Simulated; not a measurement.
Input:

Input:
```yaml
crystal:
  lattice:
    - [-3.2797312797, 3.2797312797, 2.5841176336]
    - [3.2797312797, -3.2797312797, 2.5841176336]
    - [3.2797312797, 3.2797312797, -2.5841176336]
  atoms:
    - { symbol: Hf, position: [0.3434750655, 0.1565249345, 0.5] }
    - { symbol: Hf, position: [0.6565249345, 0.8434750655, 0.5] }
    - { symbol: Hf, position: [0.1565249345, 0.6565249345, 0.813049869] }
    - { symbol: Hf, position: [0.8434750655, 0.3434750655, 0.186950131] }
    - { symbol: Si, position: [0.25, 0.25, 0.0] }
    - { symbol: Si, position: [0.75, 0.75, 0.0] }
kpoints:
  mp_grid: { grid: [10, 10, 10] }
  band_path:
    path:
      - [[0.0, 0.0, 0.0], [0.0, 0.0, 0.5], [-0.5, 0.5, 0.5], [0.0, 0.0, 0.0], [0.4051986875, 0.4051986875, -0.4051986875]]  # Γ-X-M-Γ-Z
      - [[-0.4051986875, 0.5948013125, 0.4051986875], [-0.5, 0.5, 0.5]]  # Z_0-M
      - [[0.0, 0.0, 0.5], [0.25, 0.25, 0.25], [0.0, 0.5, 0.0], [0.0, 0.0, 0.0]]  # X-P-N-Γ
    npoints: 14
hamiltonian:
  xc: r2scan
  pseudopotentials: { paw: { folder: ./paw }, kind: paw }
scf:
  n_extra_bands: 12
  convergence: { dr2_threshold: 0.0000000001 }
  occupations: { method: gaussian, width: 0.05 }
checkpoint: { write: metal.run }
output:
  forces: true
  stress: true
  eigenvalues: true
  cutoff_correction: 700 eV
  dos:
    e_range: [-15.0, 12.0]
    de: 0.05
    nscf_kmesh: { grid: [15, 15, 15] }
    projected: { site_lists: { cell: [Hf, Si] } }
```

Output (shortened):

```
Pseudopotential: Hf, paw, valence charge 26
Pseudopotential: Si, paw, valence charge 4
Functional definition: r2SCAN
Crystal: 6 atoms, lattice volume = 111.186 Å³
Basis set: ecut = 500 eV, 2829 PW (Γ), exchange–correlation on 160×160×160 points (64 copies of the dense FFT grid, shifted against one another)
Bands: 68, of which v1, the nominal top of the filled ones, is band 56 counted from 1 (55 counted from 0)
Symmetry: 16 space group operations
Space group: I4/mcm (ITA 140), of the structure as read, at distance tolerance 4.8e-5 Å
k-points: 102 of 1000
iter 1 solved again at ethr=1.24e-3 eV; its pass at ethr=3.10e-3 eV (dr2=1.39e0 eV) is discarded
SCF iter   1: F=—  HF=-64217.815572 eV  |F-HF|=—  |Δ(HF+E_count)|=         —  Δρ=3.38e-2  dr2=1.38e0  dr2_τ=1.42e-1  ethr=1.24e-3  ⟨swp⟩=1.1  Hψ=32978  notcnv=0
preconditioner: auto → Kerker (q_TF=auto, 2.732 Å⁻¹)
SCF iter   2: F=—  HF=-64218.078142 eV  |F-HF|=—  |Δ(HF+E_count)|=   2.63e-1  Δρ=2.40e-2  dr2=7.20e-1  dr2_τ=1.11e-2  ethr=1.24e-3  ⟨swp⟩=2.0  Hψ=8160  notcnv=0
SCF iter   3: F=—  HF=-64218.074025 eV  |F-HF|=—  |Δ(HF+E_count)|=   4.12e-3  Δρ=7.65e-3  dr2=5.10e-2  dr2_τ=9.46e-3  ethr=6.43e-4  ⟨swp⟩=3.3  Hψ=14819  notcnv=0  defer=5
SCF iter   4: F=—  HF=-64218.037932 eV  |F-HF|=—  |Δ(HF+E_count)|=   3.61e-2  Δρ=2.67e-3  dr2=9.55e-3  dr2_τ=3.66e-4  ethr=4.56e-5  ⟨swp⟩=2.0  Hψ=13858  notcnv=0  defer=79
SCF iter   5: F=—  HF=-64218.035230 eV  |F-HF|=—  |Δ(HF+E_count)|=   2.70e-3  Δρ=9.43e-4  dr2=1.44e-3  dr2_τ=1.21e-4  ethr=8.53e-6  ⟨swp⟩=2.0  Hψ=11948  notcnv=0  defer=79
SCF iter   6: F=—  HF=-64218.035000 eV  |F-HF|=—  |Δ(HF+E_count)|=   2.30e-4  Δρ=1.80e-4  dr2=4.82e-5  dr2_τ=3.74e-6  ethr=1.29e-6  ⟨swp⟩=2.0  Hψ=11554  notcnv=0  defer=79
SCF iter   7: F=—  HF=-64218.035014 eV  |F-HF|=—  |Δ(HF+E_count)|=   1.39e-5  Δρ=7.33e-5  dr2=6.88e-6  dr2_τ=1.69e-7  ethr=4.30e-8  ⟨swp⟩=2.0  Hψ=12475  notcnv=0  defer=79
SCF iter   8: F=—  HF=-64218.035009 eV  |F-HF|=—  |Δ(HF+E_count)|=   4.91e-6  Δρ=1.88e-5  dr2=3.35e-7  dr2_τ=3.08e-8  ethr=6.14e-9  ⟨swp⟩=2.0  Hψ=11269  notcnv=0  defer=79
SCF iter  12: F=-64218.035009 eV  HF=-64218.035009 eV  |F-HF|=6.55e-11  |Δ(HF+E_count)|=  1.31e-10  Δρ=1.84e-7  dr2=3.40e-11  dr2_τ=1.61e-12  ethr=1.00e-12  ⟨swp⟩=7.1  Hψ=32483  notcnv=0
the search or the solves at the SCF's close seem to have found levels that the self-consistency loop had missed (the run counts 1) …
SCF 1 converged in 12 iterations: F = -64218.035009 eV  dr2 = 3.40e-11
NSCF: frozen V_eff on 115 k-points
NSCF: frozen V_eff on 288 k-points
SCF converged after 12 iterations
Free energy (F): -64218.035009 eV
Harris-Foulkes:  -64218.035009 eV  (|F-HF|=6.55e-11)
Internal energy: -64218.031859 eV  (E = F + TS)
E sigma→0 (E₀):  -64218.033434 eV
Entropy (-TS):   -0.003150 eV (-0.525 meV/atom)
Estimated correction to a cutoff of 700 eV: -0.004743 eV
Fermi energy:    16.844685 eV
--- Per-component energies (eV) ---
  E_band       = -95.990199
  E_kinetic    = 1718.059275
  E_local      = -27145.843779  (includes V_loc(G=0)·N_el)
  E_nonlocal   = 266.672312
  E_hartree    = 13244.222948
  E_xc         = -1115.445941
  E_vxc        = -1227.670296  (∫ρ·V_xc dr)
  E_paw        = -31918.292095  (= ΣΔE_a)
  E_vpaw       = -255.699843  (= ΣTr[D̂ρ^β])
  E_aug_tail   = 0.000365  (compensation charges beyond the density's cutoff)
  E_vtau       = 60.045520  (kinetic-family band-sum trace: ∫τ·v_τ [+ j·A + Jᵃ·Aᵃ] dr)
  E_ewald      = -19268.538293
  E_core_change = 1.133350  (= ΣΔE_core)
  E_smearing   = -0.003150  (= −TS)
  E_closure    = 0.000000  (closes the sum)
  Σ components = -64218.035009   (vs F -64218.035009, Δ=0.00e0)
  [band-id]    e_kinetic+e_local+e_nonlocal+2·e_hartree+e_vxc+e_vpaw+e_augmentation_tail+e_vtau = -95.990551   (vs E_band -95.990199, Δ=-3.53e-4)
--- Forces (eV/Å), atoms counted from 1 ---
  atom   1  Hf    -0.00022130     0.00022130     0.00000000
  atom   2  Hf     0.00022130    -0.00022130     0.00000000
  atom   3  Hf    -0.00022130    -0.00022130     0.00000000
  atom   4  Hf     0.00022130     0.00022130     0.00000000
  atom   5  Si     0.00000000     0.00000000     0.00000000
  atom   6  Si     0.00000000     0.00000000     0.00000000
  max |Σ_I F_I| component: 4.86e-17 eV/Å
--- Stress (GPa, compression-positive) ---
        0.001821       0.000000       0.000000
        0.000000       0.001821       0.000000
        0.000000       0.000000      -0.000292
  P = ⅓ Tr σ = 0.0011 GPa (0.011 kbar)
--- Band table (eV; the first three rows and the last of 102) ---
  k-point 0: bands = ["-46.3852", "-46.3479", "-46.3076", "-46.3076", "-14.6162", "-14.6089", "-14.4761", "-14.4761", "-14.4528", "-14.4528", "-14.3414", "-14.3213", "-14.3153", "-14.0045", "-13.9960", "-13.9960", "5.1581", "5.2244", "5.2287", "5.2301", …
  k-point 1: bands = ["-46.3840", "-46.3477", "-46.3090", "-46.3076", "-14.6153", "-14.6105", "-14.4757", "-14.4744", "-14.4631", "-14.4530", "-14.3374", "-14.3192", "-14.2958", "-14.0102", "-14.0079", "-13.9963", "5.1682", "5.2249", "5.2281", "5.2300", …
  k-point 2: bands = ["-46.3807", "-46.3468", "-46.3131", "-46.3076", "-14.6263", "-14.5923", "-14.5135", "-14.4728", "-14.4534", "-14.4369", "-14.3426", "-14.3159", "-14.2453", "-14.0482", "-14.0185", "-13.9970", "5.1881", "5.2236", "5.2294", "5.2304", …
  k-point 101: bands = ["-46.3461", "-46.3352", "-46.3352", "-46.3321", "-14.6973", "-14.6249", "-14.5575", "-14.3918", "-14.3918", "-14.3591", "-14.3178", "-14.2461", "-14.1407", "-14.1407", "-14.1060", "-14.1060", "5.2152", "5.2287", "5.2322", "5.2322", …
```

Cost: around 5 core-minutes (rough) on shared cores.

The first step of the workflow began from a Materials Project structure, measured or hypothetical; the Crystallography Open Database copy checked does not list it. Its standing as an ambient phase is unchecked. The r²SCAN relaxation kept the symmetry of its start; its stability against distortions is not shown here. The run is not spin-polarised. Spin–orbit coupling is left out wherever it is not named.

Potentials: the earlier of the program's two PAW sets. The files were generated under PBE; for other functionals the program regenerates the frozen cores, and for LDA and PBEsol the local potential too.

The program is a plane-wave DFT code.
